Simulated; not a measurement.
## Calculated with an electronic-structure code: SrTlAsF, settings compared

Run with:

```bash
dft run input.yaml --threads 1 --pin off --max-ram 2560MiB --backend cpu --events-out ev --progress --plain --runs-dir out
```

input.yaml:

```yaml
crystal:
  lattice:
    - [4.319067, 0.0, 0.0]
    - [0.0, 4.319067, 0.0]
    - [0.0, 0.0, 9.654068]
  atoms:
    - { symbol: Sr, position: [0.25, 0.25, 0.3424] }
    - { symbol: Sr, position: [0.75, 0.75, 0.6576] }
    - { symbol: F, position: [0.25, 0.75, 0.5] }
    - { symbol: F, position: [0.75, 0.25, 0.5] }
    - { symbol: Tl, position: [0.25, 0.75, 0.0] }
    - { symbol: Tl, position: [0.75, 0.25, 0.0] }
    - { symbol: As, position: [0.75, 0.75, 0.1642] }
    - { symbol: As, position: [0.25, 0.25, 0.8358] }
  symmetry: { tolerance: 0.0003 }
kpoints:
  mp_grid: { grid: [4, 4, 2], shift: [0, 0, 0] }
magnetization:
  spin_polarized: false
scf:
  occupations: { method: fermi_dirac }
hamiltonian:
  pseudopotentials: { kind: paw }
  xc: pbe
total_charge: 1
basis:
  ecutwfc: 420
output:
  forces: true
  stress: true
  eigenvalues: true
  write_density: true
  write_potential: true
  elf: true
  volumetric_format: npy
```

Origin of the cell: a known structure type with other elements, at an estimated volume, so it need not be a known compound.

The smearing width isn't typed, so it takes its default of 0.1 eV.

Output of this run (shortened):

```
Pseudopotentials: kind: paw
Pseudopotential: Sr, paw, valence charge 10, recommended cutoff 420 eV (normal), Sr.paw
Pseudopotential: F, paw, valence charge 7, recommended cutoff 420 eV (normal), F.paw
Pseudopotential: Tl, paw, valence charge 13, recommended cutoff 420 eV (normal), Tl.paw
Pseudopotential: As, paw, valence charge 15, recommended cutoff 420 eV (normal), As.paw
Functional definition: PBE
  exchange = pbe_x(kappa = kappa, mu = beta*pi^2/3)
  correlation = pbe_c(beta = beta)
Crystal: 8 atoms, lattice volume = 180.090 Å³
Basis set: ecut = 420 eV, 3481 PW (Γ), exchange–correlation on 60×60×144 points (8 copies of the dense FFT grid, shifted against one another)
Bands: 54, of which v1, the nominal top of the filled ones, is band 45 counted from 1 (44 counted from 0)
Symmetry: 16 space group operations
[… 10 lines left out …]
Initial density: superposition of atomic densities (neutral atoms scaled as one to the charged cell's electrons: chi_scale 0, normalization atom), corrected by the library's trained network
Functional: x = pbe(κ = 0.804, μ = 0.219515), c = pbe(β = 0.066725)
SCF iter   1: F=—  HF=-41321.938890 eV  Δρ=3.04e-2  dr2=1.80e0  defer=4
SCF iter   2: F=—  HF=-41322.272651 eV  Δρ=5.50e-2  dr2=3.84e0  defer=23  recentre
SCF iter   3: F=—  HF=-41321.371325 eV  Δρ=1.39e-2  dr2=2.79e-1  defer=21
SCF iter   4: F=—  HF=-41321.282422 eV  Δρ=1.08e-3  dr2=3.16e-3  defer=21
SCF iter   5: F=—  HF=-41321.282801 eV  Δρ=3.89e-4  dr2=3.35e-4  defer=21
SCF iter   6: F=—  HF=-41321.282824 eV  Δρ=1.49e-4  dr2=4.67e-5  defer=21
SCF iter   7: F=—  HF=-41321.282772 eV  Δρ=4.18e-5  dr2=3.56e-6  defer=21
SCF iter   8: F=—  HF=-41321.282773 eV  Δρ=1.26e-5  dr2=3.20e-7  defer=21
SCF iter   9: F=-41321.282773 eV  HF=-41321.282773 eV  Δρ=3.14e-6  dr2=2.04e-8
SCF 1 converged in 9 iterations: F = -41321.282773 eV  dr2 = 2.04e-8
SCF converged after 9 iterations
Free energy (F): -41321.282773 eV
Harris-Foulkes:  -41321.282773 eV  (|F-HF|=1.56e-8)
Internal energy: -41321.246191 eV  (E = F + TS)
E sigma→0 (E₀):  -41321.264482 eV
Entropy (-TS):   -0.036582 eV (-4.573 meV/atom)
Fermi energy:    9.593347 eV
--- Per-component energies (eV) ---
  E_band       = -686.165611
  E_kinetic    = 1776.597434
  E_local      = -8966.079526  (includes V_loc(G=0)·N_el)
  E_nonlocal   = -158.729578
  E_hartree    = 3964.793103
  E_xc         = -1121.676546
  E_vxc        = -966.278872  (∫ρ·V_xc dr)
  E_paw        = -29792.884695  (= ΣΔE_a)
  E_vpaw       = -301.266306  (= ΣTr[D̂ρ^β])
  E_aug_tail   = 0.004165  (compensation charges beyond the density's cutoff)
  E_ewald      = -7023.270549
  E_smearing   = -0.036582  (= −TS)
  E_deformation_potential = 15.754999  (in the stress; not in F)
  Σ components = -41321.282773   (vs F -41321.282773, Δ=0.00e0)
--- Forces (eV/Å), atoms counted from 1 ---
  atom   1  Sr    -0.000000     0.000000     1.733184
  atom   2  Sr     0.000000     0.000000    -1.733184
  atom   3  F     -0.000000     0.000000    -0.000000
  atom   4  F      0.000000     0.000000     0.000000
  atom   5  Tl     0.000000     0.000000     0.000000
  atom   6  Tl    -0.000000     0.000000    -0.000000
  atom   7  As     0.000000     0.000000     2.005640
  atom   8  As     0.000000     0.000000    -2.005640
  max |Σ_I F_I| component: 4.44e-16 eV/Å
--- Stress (GPa, compression-positive) ---
       12.599976       0.000000       0.000000
        0.000000      12.599976       0.000000
        0.000000       0.000000       6.083036
  P = ⅓ Tr σ = 10.4277 GPa (104.277 kbar)
```

The same input was run again with these changes:

1. `scf.n_extra_bands` default → 2
2. `scf.n_extra_bands` default → 8; `kpoints.mp_grid.grid` [4, 4, 2] → [5, 5, 2]; `basis.xc_grid` default → 1
3. `hamiltonian.dispersion` default → d3bj; `accuracy` default → high
4. `kpoints.mp_grid.kspacing` default → 0.3; `scf.max_iter` default → 100

| run | end | SCF iterations | P (GPa) | max force component (eV/Å) | moment (μB) | ΔE(σ→0) (meV/atom) |
| --- | --- | --- | --- | --- | --- | --- |
| base | converged | 9 | – | 2.006 | – | 0 |
| 1 | converged | 8 | – | 2.006 | – | 0.00 |
| 2 | converged | 9 | – | 2.052 | – | 6.48 |
| 3 | converged | 11 | – | 1.967 | – | – |
| 4 | input refused | 0 | – | – | – | – |

Energies are compared only where functional, datasets, charge and starting cell are the same.

Caveats of the base run: charged cell with a uniform background, whose pressure depends on convention; no moments, though an odd count or open d shells may carry them; no spin-orbit coupling, though heavy elements are present; the k mesh is coarse if the cell is a metal.

Time of the base run: 13 s on 1 thread of Arm Neoverse V1, with other jobs on the host, peak memory 0.46 GiB, from the program's own first density.
